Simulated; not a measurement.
Task: Ti2N (anti-anatase, I4_1/amd) is relaxed with LDA (plane waves, PAW). What lattice parameters of the conventional cell result?

Result: a = 4.073 Å, c = 8.701 Å.

Task: Give the free coordinates with the occupied sites.

Result: In one choice of origin and axes:

| atom | site | symmetry | x | y | z |
|---|---|---|---|---|---|
| Ti | 8e | 2mm. | 0.0000 | 0.0000 | 0.2314 |
| N | 4a | -4m2 | 0.0000 | 0.0000 | 0.0000 |

Task: Is it a metal or does it have a gap at this level?

Result: No gap at this level.

The first step of the workflow began from a Materials Project structure, measured or hypothetical; the Crystallography Open Database files this formula in space group No. 141, but the cells were not matched. Whether it is the stable phase at ambient conditions was not checked. Symmetry was held in the LDA relaxation; its stability against distortions is not shown here. No spin polarisation was allowed.

Potentials: the later of the program's two PAW sets.
